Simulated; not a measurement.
With plane-wave PAW PBEsol, Sr2ZrTiO6 in the tetragonal phase (P4/mmm; Pearson symbol tP10) relaxes to a = 4.031 Å, c = 7.995 Å. Sr has 12 nearest neighbours from 2.76 Å (cuboctahedral); Ti has 6 nearest neighbours from 1.91 Å (octahedral). Its formation energy from the elements is -311 kJ/mol of atoms, with no fitted shifts.

The Kohn–Sham gap is 1.84 eV (indirect). The valence maximum lies at M and the conduction minimum at Γ. The screened hybrid HSE06 puts the gap at 3.35 eV. Gap from PBEsol with spin–orbit coupling: 1.84 eV. The electron mass is 0.44 along x (mₑ). The hole mass is 0.92, 0.92, 25 mₑ (principal values). The magnetic state found is non-magnetic (starting moments vanished).

The bulk modulus is 171 GPa. The relaxed-ion elastic constants in GPa are C11 = 342, C12 = 85.7, C13 = 85.0, C33 = 347, C44 = 87.8, C66 = 88.9. The elastic constants imply a Debye temperature near 622 K. Perturbation theory gives ε∞ = 5.35 (xx = yy), 5.32 (zz). Born charges are Sr +2.55, O -3.06 to -3.01, Ti +6.73, Zr +6.40 e. Without the LO–TO term the highest mode at Γ lies at 774 cm^-1.

The start of the workflow was typed in or built on a structure type; neither database checked (COD, Materials Project) lists it. Whether it is the stable phase at ambient conditions was not checked. Symmetry was held in the PBEsol relaxation. At this level the phase is dynamically unstable (imaginary phonons). The workflow began spin-polarised and lost its moments. The references are the lowest solids computed at this level, not always the standard phases (solids in place of the gases). Scalar-relativistic: spin–orbit coupling is off unless named, which matters more the heavier the elements.

Potentials: the earlier of the program's two PAW sets. The files were generated under PBE; for other functionals the program regenerates the frozen cores, and for LDA and PBEsol the local potential too.
